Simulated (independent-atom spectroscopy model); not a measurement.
## Ba₂S₃: neutron scattering length density

Material: Ba₂S₃, density 4.107 g/cm³ (from a DFT-relaxed cell). Calculated from tabulated bound coherent scattering lengths (real part) and cross sections, with absorption scaled as 1/v; nuclear scattering only.

Wavelength 0.5 Å.

```
Scattering length density                                : 1.25 × 10⁻⁶ Å⁻²
Critical q                                               : 0.00791 Å⁻¹
Absorption coefficient                                   : 0.00703 cm⁻¹
Incoherent coefficient                                   : 0.00214 cm⁻¹
N × coherent cross section (no crystal structure)        : 0.0634 cm⁻¹
1/e length, absorption and incoherent                    : 1090 mm
X-ray scattering length density at Cu Kα (rₑNΣf₁, Henke) : 29.9 × 10⁻⁶ Å⁻²
```
